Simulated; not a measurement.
**Question.** RuSe2 in space group Pa-3 (No. 205; Ru on 4a, Se on 8c) is relaxed with r²SCAN in a plane-wave PAW code. What lattice parameters of the conventional cell result?

**Answer.** a = 5.971 Å.

**Question.** Give the free coordinates with the occupied sites.

**Answer.** In one choice of origin and axes:

```tsv
atom	site	symmetry	x	y	z
Ru	4a	.-3.	0.0000	0.0000	0.0000
Se	8c	.3.	0.3803	0.3803	0.3803
```

**Question.** Is it a metal or does it have a gap at this level?

**Answer.** A gap of 0.50 eV, indirect.

The first step of the workflow began from a Materials Project structure, measured or hypothetical; the Crystallography Open Database files this formula in space group No. 205, but the cells were not matched. Whether it is the stable phase at ambient conditions was not checked. The cell was relaxed with r²SCAN under the symmetry of its start; its stability against distortions is not shown here. No spin polarisation was allowed. Scalar-relativistic: spin–orbit coupling is off unless named, which matters more the heavier the elements.

Potentials: the later of the program's two PAW sets.
